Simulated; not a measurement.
Polymorphs of Si, each relaxed with r²SCAN (plane waves, PAW):

A: Fd-3m, a = b = c = 14.6877 Å, α = β = γ = 90.00°

B: P6_3/mmc, a = 3.832 Å, b = 3.832 Å, c = 6.341 Å, α = 90.00°, β = 90.00°, γ = 120.00°

C: Ia-3, a = b = c = 6.6473 Å, α = β = γ = 90.00°

D: Cmcm, a = 3.8309 Å, b = 10.7178 Å, c = 12.6836 Å, α = β = γ = 90.00°

E: P4_32_12, a = b = 5.671 Å, c = 6.849 Å, α = β = γ = 90.00°

### Question
Order them by energy per atom at 0 K (lowest first) at the level r²SCAN.

### Answer
B (+0 meV/atom), D (+97 meV/atom), C (+173 meV/atom), E (+192 meV/atom), A (+379 meV/atom)

### Question
Give each one's gap.

### Answer
A 0.78 eV; B 0.61 eV; C no gap; D 0.70 eV; E 1.42 eV.

A has the space group and about the cell of silicon's type-II clathrate, but its atoms sit at other positions, with some bonds much longer than silicon's usual ones. Its high energy and its gap are therefore not those of the real clathrate. Typed or built starts, not in the databases checked: E. Not the usual ambient phase: A; B; C; D; E. All cells were relaxed under the symmetry of their starts (and spin orders); stability against distortions was not tested throughout.

Energies hold the estimated change up to a 700 eV cutoff; steps of a few meV lie near the error of the meshes.

Potentials: the earlier of the program's two PAW sets. The files were generated under PBE; for other functionals the program regenerates the frozen cores, and for LDA and PBEsol the local potential too.
